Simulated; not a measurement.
Crystals of one structure type (CsCl type), relaxed and computed with r²SCAN in a plane-wave PAW code.

| crystal | a (Å) | ΔH_f (eV/atom) | B₀ by P(V) fit (GPa) | spin order, net moment (μB/atom) |
|---|---|---|---|---|
| SiGe | 3.216 | 0.75 | 77.0 | not spin-polarised |
| NiGe | 2.936 | 0.04 | 151 | moments vanished |
| GeMo | 3.106 | 0.20 | 200 | not spin-polarised |
| GePd | (withheld) | (withheld) | (withheld) | not spin-polarised |
| MoPd | 3.140 | 0.54 | 229 | not spin-polarised |
| SbPd | 3.391 | -0.19 | 115 | not spin-polarised |
| GePt | 3.159 | -0.02 | 162 | not spin-polarised |

Some entries are withheld; supply them.


- GePd, a (Å): 3.142
- GePd, ΔH_f (eV/atom): -0.15
- GePd, B₀ by P(V) fit (GPa): 131

Constructed cells (a structure type filled with these elements, in neither database checked): SiGe, CsCl type; NiGe, CsCl type; GeMo, CsCl type; GePd, CsCl type; SbPd, CsCl type; GePt, CsCl type. Typed or built starts, not in the databases checked: MoPd, CsCl type. Began spin-polarised and lost the moments: NiGe, CsCl type. Unstable against the elements at this level (ΔH_f above zero): SiGe, NiGe, GeMo and MoPd, all CsCl type. All cells were relaxed under the symmetry of their starts (and spin orders); stability against distortions was not tested throughout. Named crystals with no word on spin ran without spin polarisation. Scalar-relativistic: spin–orbit coupling is off unless named, which matters more the heavier the elements.

Potentials: the earlier of the program's two PAW sets. The files were generated under PBE; for other functionals the program regenerates the frozen cores, and for LDA and PBEsol the local potential too.

Formation energies count from the lowest solids of the elements computed at the same level, not from gases.
